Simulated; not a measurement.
ErAl and its competing phases

The calculation used DFT PBE, scalar-relativistic, plane waves, PAW, and for the lanthanide a 4f-in-core norm-conserving potential. Settings: cutoff 770 eV, Γ-centred meshes spaced at most about 0.3 Å⁻¹, and about 0.25 Å⁻¹ or finer for metals (2π included), Gaussian smearing. No spin polarisation.

Energies over the elements count from the elements' standard structures at the same level, with no fitted energy shifts.

These are static total energies at zero pressure.

The competitors are the elements and 4 reference phases of this chemical system (from databases or known types: Er2Al, ErAl, ErAl2, ErAl3), relaxed at the same level; other known phases may be missing.

The candidate was reached from: random cell.

```cif
data_structure
_symmetry_space_group_name_H-M 'P6/mmm'
_symmetry_Int_Tables_number 191
_cell_length_a 3.1446
_cell_length_b 3.1446
_cell_length_c 6.0653
_cell_angle_alpha 90.000
_cell_angle_beta 90.000
_cell_angle_gamma 120.000
_cell_volume 51.94
loop_
_atom_site_label
_atom_site_type_symbol
_atom_site_symmetry_multiplicity
_atom_site_Wyckoff_symbol
_atom_site_fract_x
_atom_site_fract_y
_atom_site_fract_z
_atom_site_occupancy
Er1 Er 1 b 0.00000 0.00000 0.50000 1
Al1 Al 1 a 0.00000 0.00000 0.00000 1
```

Q: Where does it stand against these competitors?

A: Not the lowest form: another structure of the same formula lies lower. Its formation energy is 0.486 eV/atom. The lowest competing phase at this composition is this:

| phase | space group | source | share of atoms | ΔE_f (eV/atom) |
| --- | --- | --- | --- | --- |
| ErAl | Pbcm (No. 57) | Materials Project | 1.0000 | -0.406 |

The candidate lies 0.89 eV/atom above this phase. The candidate matches no cell in the subsets of the Crystallography Open Database and the Materials Project at hand. A phase this far over the hull is unlikely to be made.

The lanthanide is trivalent by construction, without f bands, f moments or other valences. The reference runs of the other elements, and any phases without the lanthanide, used 420 eV, which shifts energies against them by under 10 meV/atom. The lanthanide's reference is the lowest of its hcp, dhcp and fcc cells.
